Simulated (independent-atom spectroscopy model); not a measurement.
Calculated for a thin film: kinematic factor at the mean atomic weight, Rutherford cross section in the laboratory frame with L'Ecuyer screening, area = atoms × cross section. Energy loss, isotope splitting and nuclear resonances are left out, resolution is ideal, and atoms about as light as the ion give no peak. Conditions: 2 MeV ⁴He ions, scattering angle 165°.

Task: Which composition gives this spectrum?

```tsv
energy (keV)	relative intensity
1572	100.0
1786	42.4
```

In this model the signal per atom, relative to the largest, is 0.277 for the peak at 1572, 1.00 for the peak at 1786.

A. LaZn₁₁
B. La₂Zn₁₇
C. LaZn
D. LaZn₂

Result: B. Assignments: 1572 Zn, 1786 La. Intensity over signal per atom gives Zn 100.0/0.277 ≈ 360, La 42.4/1.00 ≈ 42, in the ratio 17 : 2.
